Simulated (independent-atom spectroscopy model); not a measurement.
## SrTeO₃: electron backscattering and penetration

Material: SrTeO₃, density 5.096 g/cm³ (from a DFT-relaxed cell). Monte Carlo simulation with 6000 electron tracks, free-atom Dirac elastic cross sections and the Joy-Luo stopping power; no straggling, secondaries or channelling.

Input settings:

```yaml
task: "sem"
elements: ["Sr", "Te", "O"]
counts: [1, 1, 3]
density: 5.096   # g/cm^3
beam_energy: [3, 5, 15]   # keV
tilt: 0   # deg
```

Beam tilt 0° from the normal.

| beam (keV) | backscatter coefficient | mean exit energy / beam energy | depth holding 99 % of tracks (nm) | median deposition depth (nm) | radius holding 90 % of exits (nm) |
| --- | --- | --- | --- | --- | --- |
| 3 | 0.32 | 0.69 | 96 | 30 | 46 |
| 5 | 0.31 | 0.70 | 210 | 64 | 100 |
| 15 | 0.33 | 0.71 | 1200 | 360 | 630 |

Run: 0.59 s of CPU time on 1 thread of Intel(R) Xeon(R) Processor @ 2.60GHz (shared host), peak memory 0.87 GiB.
